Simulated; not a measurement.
A run. Input:

Input:
```yaml
crystal:
  lattice:
    - [1.3573150475, -5.3112729293, 0.0]
    - [1.3573150475, 5.3112729293, 0.0]
    - [0.0, 0.0, 4.3582526771]
  atoms:
    - { symbol: W, position: [0.6704693016, 0.3295306984, 0.25] }
    - { symbol: Pt, position: [0.9276793831, 0.0723206169, 0.25] }
    - { symbol: W, position: [0.3295306984, 0.6704693016, 0.75] }
    - { symbol: Pt, position: [0.0723206169, 0.9276793831, 0.75] }
kpoints:
  mp_grid: { grid: [15, 15, 10] }
  band_path:
    path:
      - [[0.0, 0.0, 0.0], [-0.5, 0.5, 0.0], [-0.2663269137, 0.7336730863, 0.0]]  # Γ-Y-C_0
      - [[0.2663269137, 0.2663269137, 0.0], [0.0, 0.0, 0.0], [0.0, 0.0, 0.5], [0.2663269137, 0.2663269137, 0.5]]  # Σ_0-Γ-Z-A_0
      - [[-0.2663269137, 0.7336730863, 0.5], [-0.5, 0.5, 0.5], [-0.5, 0.5, 0.0]]  # E_0-T-Y
      - [[0.0, 0.0, 0.0], [0.0, 0.5, 0.0], [0.0, 0.5, 0.5], [0.0, 0.0, 0.5], [-0.5, 0.5, 0.5]]  # Γ-S-R-Z-T
    npoints: 10
basis: { xc_grid: 2 }
hamiltonian:
  xc: pbe
  pseudopotentials: { paw: { folder: ./paw }, kind: paw }
scf:
  n_extra_bands: 8
  convergence: { dr2_threshold: 0.0000000001 }
  occupations: { method: gaussian, width: 0.1 }
checkpoint: { write: metal.run }
output:
  forces: true
  stress: true
  eigenvalues: true
  cutoff_correction: 700 eV
  dos:
    e_range: [-15.0, 12.0]
    de: 0.05
    nscf_kmesh: { grid: [23, 23, 14] }
    projected: { site_lists: { cell: [Pt, W] } }
```

Output (shortened):

```
basis.fft_grid_basis auto: the FFT boxes are laid along the combinations [[1, 1, 0], [0, 1, 0], [0, 0, 1]] of the cell's own vectors, 2.715, 5.482 and 4.358 Å …
Pseudopotential: W, paw, valence charge 14
Pseudopotential: Pt, paw, valence charge 18
Functional definition: PBE
Crystal: 4 atoms, lattice volume = 62.838 Å³
Basis set: ecut = 420 eV, 1275 PW (Γ), FFT grids on a1+a2, a2, a3, exchange–correlation on 40×80×60 points (8 copies of the dense FFT grid, shifted against one another)
Bands: 40, of which v1, the nominal top of the filled ones, is band 32 counted from 1 (31 counted from 0)
Symmetry: 8 space group operations
Space group: Cmcm (ITA 63), of the structure as read, at distance tolerance 4.0e-5 Å
k-points: 384 of 2250
SCF iter   1: F=—  HF=-45824.272843 eV  |F-HF|=—  |Δ(HF+E_count)|=         —  Δρ=1.16e-1  dr2=1.32e1  ethr=3.10e-3  ⟨swp⟩=5.1  Hψ=49657  notcnv=0
preconditioner: auto → Kerker (q_TF=auto, 2.737 Å⁻¹)
SCF iter   2: F=—  HF=-45822.537195 eV  |F-HF|=—  |Δ(HF+E_count)|=    1.74e0  Δρ=5.90e-2  dr2=3.62e0  ethr=3.10e-3  ⟨swp⟩=2.0  Hψ=25907  notcnv=0  defer=728
SCF iter   3: F=—  HF=-45821.926374 eV  |F-HF|=—  |Δ(HF+E_count)|=   6.11e-1  Δρ=8.25e-3  dr2=7.46e-2  ethr=3.10e-3  ⟨swp⟩=2.0  Hψ=22746  notcnv=0  defer=728
SCF iter   4: F=—  HF=-45821.913657 eV  |F-HF|=—  |Δ(HF+E_count)|=   1.27e-2  Δρ=1.48e-3  dr2=4.66e-3  ethr=1.17e-4  ⟨swp⟩=1.9  Hψ=26709  notcnv=0  defer=719
SCF iter   5: F=—  HF=-45821.913080 eV  |F-HF|=—  |Δ(HF+E_count)|=   5.77e-4  Δρ=4.38e-4  dr2=2.38e-4  ethr=7.29e-6  ⟨swp⟩=2.0  Hψ=16841  notcnv=0  defer=719
SCF iter   6: F=—  HF=-45821.913019 eV  |F-HF|=—  |Δ(HF+E_count)|=   6.14e-5  Δρ=9.09e-5  dr2=5.14e-6  ethr=3.71e-7  ⟨swp⟩=2.0  Hψ=20613  notcnv=0  defer=719
SCF iter   7: F=—  HF=-45821.913042 eV  |F-HF|=—  |Δ(HF+E_count)|=   2.37e-5  Δρ=1.74e-5  dr2=1.56e-7  ethr=8.04e-9  ⟨swp⟩=2.0  Hψ=20479  notcnv=0  defer=719
SCF iter   8: F=—  HF=-45821.913042 eV  |F-HF|=—  |Δ(HF+E_count)|=   1.49e-8  Δρ=3.84e-6  dr2=8.88e-9  ethr=2.44e-10  ⟨swp⟩=2.1  Hψ=19017  notcnv=0  defer=719
SCF iter  10: F=-45821.913042 eV  HF=-45821.913042 eV  |F-HF|=2.18e-11  |Δ(HF+E_count)|=  2.18e-11  Δρ=9.87e-8  dr2=4.77e-12  ethr=1.00e-12  ⟨swp⟩=9.3  Hψ=56070  notcnv=0
SCF 1 converged in 10 iterations: F = -45821.913042 eV  dr2 = 4.77e-12
NSCF: frozen V_eff on 114 k-points
NSCF: frozen V_eff on 1152 k-points
SCF converged after 10 iterations
Free energy (F): -45821.913042 eV
Harris-Foulkes:  -45821.913042 eV  (|F-HF|=2.18e-11)
Internal energy: -45821.898585 eV  (E = F + TS)
E sigma→0 (E₀):  -45821.905813 eV
Entropy (-TS):   -0.014457 eV (-3.614 meV/atom)
Estimated correction to a cutoff of 700 eV: -0.008353 eV
Fermi energy:    22.577694 eV
--- Per-component energies (eV) ---
  E_band       = -467.136616
  E_kinetic    = 2031.567463
  E_local      = -4248.655427  (includes V_loc(G=0)·N_el)
  E_nonlocal   = 354.771551
  E_hartree    = 1680.120464
  E_xc         = -1000.023702
  E_vxc        = -1005.622934  (∫ρ·V_xc dr)
  E_paw        = -36122.499586  (= ΣΔE_a)
  E_vpaw       = -959.440721  (= ΣTr[D̂ρ^β])
  E_aug_tail   = 0.002507  (compensation charges beyond the density's cutoff)
  E_ewald      = -8517.181854
  E_smearing   = -0.014457  (= −TS)
  E_closure    = 0.000000  (closes the sum)
  Σ components = -45821.913042   (vs F -45821.913042, Δ=0.00e0)
  [band-id]    e_kinetic+e_local+e_nonlocal+2·e_hartree+e_vxc+e_vpaw+e_augmentation_tail = -467.136633   (vs E_band -467.136616, Δ=-1.71e-5)
--- Forces (eV/Å), atoms counted from 1 ---
  atom   1  W      0.00000000     0.00017875     0.00000000
  atom   2  Pt     0.00000000     0.00051274     0.00000000
  atom   3  W      0.00000000    -0.00017875     0.00000000
  atom   4  Pt     0.00000000    -0.00051274     0.00000000
  max |Σ_I F_I| component: 2.78e-17 eV/Å
--- Stress (GPa, compression-positive) ---
       -0.006719       0.000000       0.000000
        0.000000       0.013270       0.000000
        0.000000       0.000000       0.006346
  P = ⅓ Tr σ = 0.0043 GPa (0.043 kbar)
--- Band table (eV; the first three rows and the last of 384) ---
  k-point 0: bands = ["-76.5358", "-76.5163", "-51.5567", "-51.5312", "-30.8428", "-30.7043", "-30.6043", "-30.6008", "-30.4835", "-30.4512", "-15.9000", "-15.8594", "-15.7194", "-15.6421", "-15.2006", "-15.1315", "12.5752", "15.6211", "16.2422", "16.3658", …
  k-point 1: bands = ["-76.5353", "-76.5168", "-51.5561", "-51.5318", "-30.8406", "-30.7112", "-30.6028", "-30.5972", "-30.4827", "-30.4520", "-15.9026", "-15.8613", "-15.7145", "-15.6438", "-15.1990", "-15.1333", "12.6932", "15.6400", "16.1237", "16.2662", …
  k-point 2: bands = ["-76.5340", "-76.5182", "-51.5543", "-51.5337", "-30.8342", "-30.7282", "-30.5988", "-30.5899", "-30.4804", "-30.4543", "-15.9080", "-15.8672", "-15.7024", "-15.6483", "-15.1943", "-15.1384", "13.0378", "15.6741", "15.7938", "16.3141", …
  k-point 383: bands = ["-76.5261", "-76.5261", "-51.5442", "-51.5442", "-30.7901", "-30.7901", "-30.5830", "-30.5830", "-30.4672", "-30.4672", "-15.9137", "-15.9137", "-15.6633", "-15.6633", "-15.1668", "-15.1668", "15.4649", "15.4649", "16.2623", "16.2623", …
```

Cost: about 3.0 core-minutes (a rough figure) on shared cores.

The start of the workflow was typed in or built on a structure type; neither database checked (COD, Materials Project) lists it. Its standing as an ambient phase is unchecked. The cell was relaxed with PBE under the symmetry of its start; its stability against distortions is not shown here. No spin polarisation was allowed. Spin–orbit coupling is left out wherever it is not named.

Potentials: the earlier of the program's two PAW sets.

The program is a plane-wave DFT code.
